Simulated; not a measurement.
FeS:
```cif
data_Fe2S2
_chemical_formula_sum 'Fe2 S2'
_space_group_name_H-M_alt 'P4/nmm :1'
_space_group_IT_number 129
_space_group_name_Hall 'P 4ab 2ab -1ab'
_cell_length_a 3.51579
_cell_length_b 3.51579
_cell_length_c 4.88146
_cell_angle_alpha 90.000
_cell_angle_beta 90.000
_cell_angle_gamma 90.000
loop_
_space_group_symop_operation_xyz
  'x, y, z'
  '-y+1/2, x+1/2, z'
  '-x, -y, z'
  'y+1/2, -x+1/2, z'
  'x+1/2, -y+1/2, -z'
  '-y, -x, -z'
  '-x+1/2, y+1/2, -z'
  'y, x, -z'
  '-x+1/2, -y+1/2, -z'
  'y, -x, -z'
  'x+1/2, y+1/2, -z'
  '-y, x, -z'
  '-x, y, z'
  'y+1/2, x+1/2, z'
  'x, -y, z'
  '-y+1/2, -x+1/2, z'
loop_
_atom_site_label
_atom_site_type_symbol
_atom_site_symmetry_multiplicity
_atom_site_Wyckoff_symbol
_atom_site_fract_x
_atom_site_fract_y
_atom_site_fract_z
_atom_site_occupancy
Fe1 Fe 2 a 0.00000 0.00000 0.00000 1
S1 S 2 c 0.50000 0.00000 0.24438 1
```

Relaxed at zero pressure with LDA in a plane-wave PAW code.

### Question
The volume is lowered by 9 % and shape and atoms relax at that volume. What pressure results, and how do the axes share the change?

### Answer
5.1 GPa; a -0.5 %, b -0.5 %, c -8.0 %; the energy rises by 18 meV/atom.

### Question
Give the new structure.

### Answer

Space group P4/nmm, origin choice 1 (No. 129); a = 3.497 Å, b = 3.497 Å, c = 4.490 Å, α = 90.00°, β = 90.00°, γ = 90.00°

```json
[
 {"atom": "Fe", "site": "2a", "symmetry": "-4m2", "x": "0.0000", "y": "0.0000", "z": "0.0000"},
 {"atom": "S", "site": "2c", "symmetry": "4mm", "x": "0.5000", "y": "0.0000", "z": "0.2635"}
]
```

The phase is kept; no other phase was compared at this pressure.

The workflow started from an entry of the Crystallography Open Database (COD, 298 K), which files this formula under 3 space groups. Whether it is the stable phase at ambient conditions was not checked. The LDA relaxation kept the symmetry of its start; whether a distortion lowers the energy is not shown. The workflow began spin-polarised and lost its moments. A crystal of weakly bound layers computed without a dispersion correction: the cell and the soft elastic constants depend strongly on that.

Potentials: the later of the program's two PAW sets.
